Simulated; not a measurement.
K₂S (anti-fluorite)

```
K2S
1.0
    0.00000     3.70316     3.70316
    3.70316     0.00000     3.70316
    3.70316     3.70316     0.00000
K S
2 1
Direct
  0.75000   0.75000   0.75000
  0.25000   0.25000   0.25000
  0.00000   0.00000   0.00000
```

Two coordinates are scanned: the volume, and the ratio of the stretch along z (the conventional c axis) to the stretch across it. Atoms keep their fractional coordinates.

These are r2SCAN (plane waves to 500 eV, PAW, scalar-relativistic) values and carry that method's errors. k mesh 8×8×8 (Γ-centred), Fermi-Dirac smearing 0.05 eV. E stands for the smeared free energy. K2S was relaxed with its symmetry unable to fall. ΔE is measured from the relaxed starting cell.

What ΔE (eV/atom) does the calculation give at all points of the grid V/V₀ = 0.920, 0.960, 1.000, 1.040, 1.080 by (c/a)/(c/a)₀ = 0.960, 0.980, 1.000, 1.020, 1.040?

ΔE (eV/atom), with V/V₀ across and (c/a)/(c/a)₀ down:

```
(c/a)/(c/a)₀ \ V/V₀   0.920   0.960   1.000   1.040   1.080
-------------------  ------  ------  ------  ------  ------
0.960                0.0181  0.0061  0.0026  0.0059  0.0147
0.980                0.0164  0.0043  0.0006  0.0039  0.0126
1.000                0.0159  0.0037  0.0000  0.0032  0.0119
1.020                0.0164  0.0043  0.0006  0.0038  0.0126
1.040                0.0180  0.0060  0.0025  0.0058  0.0146
```

(Under strain, the slope of the energy per volume gives the stress and its curvature an elastic modulus.)
